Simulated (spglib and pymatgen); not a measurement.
SrBi₃: one structure

Space group Pm-3m (No. 221); a = b = c = 5.052 Å, α = β = γ = 90.00°

| atom | site | symmetry | x | y | z |
|---|---|---|---|---|---|
| Sr | 1a | m-3m | 0.0000 | 0.0000 | 0.0000 |
| Bi | 3c | 4/mm.m | 0.0000 | 0.5000 | 0.5000 |

Problem. Which reflections appear in the electron diffraction pattern down [101]?

Solution. one of each Friedel pair, out to 0.79 1/Å (kinematic intensities, thin crystal, no double diffraction; above 0.5 % of the strongest):

| hkl | g (1/Å) | d (Å) | I (%) |
|---|---|---|---|
| 010 | 0.198 | 5.052 | 0.6 |
| 1 0 -1 | 0.280 | 3.572 | 0.9 |
| 1 1 -1 | 0.343 | 2.917 | 100 |
| 1 -1 -1 | 0.343 | 2.917 | 100 |
| 020 | 0.396 | 2.526 | 81 |
| 1 2 -1 | 0.485 | 2.063 | 0.7 |
| 1 -2 -1 | 0.485 | 2.063 | 0.7 |
| 2 0 -2 | 0.560 | 1.786 | 46 |
| 2 1 -2 | 0.594 | 1.684 | 0.5 |
| 2 -1 -2 | 0.594 | 1.684 | 0.5 |
| 030 | 0.594 | 1.684 | 0.5 |
| 1 3 -1 | 0.656 | 1.523 | 34 |
| 1 -3 -1 | 0.656 | 1.523 | 34 |
| 2 2 -2 | 0.686 | 1.458 | 31 |
| 2 -2 -2 | 0.686 | 1.458 | 31 |
| 040 | 0.792 | 1.263 | 23 |

The structure is the DFT-relaxed one (GGA, GGA+U or r2SCAN) of Materials Project entry mp-23159. Worked out with spglib and pymatgen to 0.01 Å.
